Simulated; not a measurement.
SrVO3 (cubic perovskite, Pm-3m), a = b = c = 3.858 Å, α = β = γ = 90.00°.

Relaxed with PBE.

Question: Decompose the optical modes at the zone centre into irreducible representations, and say which are infrared and Raman allowed.

Answer: Point group m-3m: Γ_opt = 3T1u + T2u. Infrared: T1u. Raman: none.

Question: Assign frequencies (DFPT, PBE (plane waves, PAW)).

Answer: T1u 153, T1u 314, T2u 329, T1u 541 cm⁻¹.

The PBE relaxation kept the symmetry of its start; of distortions, only those at the zone centre were tested. The workflow began spin-polarised and lost its moments. No Hubbard U is applied. The compound may be a true metal, but semilocal functionals without U, or a wrong spin order, can also close a gap. As this level gives no gap, phonon frequencies hold no LO–TO term and depend on the k-mesh and smearing (Fermi–Dirac, 0.1 eV here).

Potentials: the later of the program's two PAW sets.
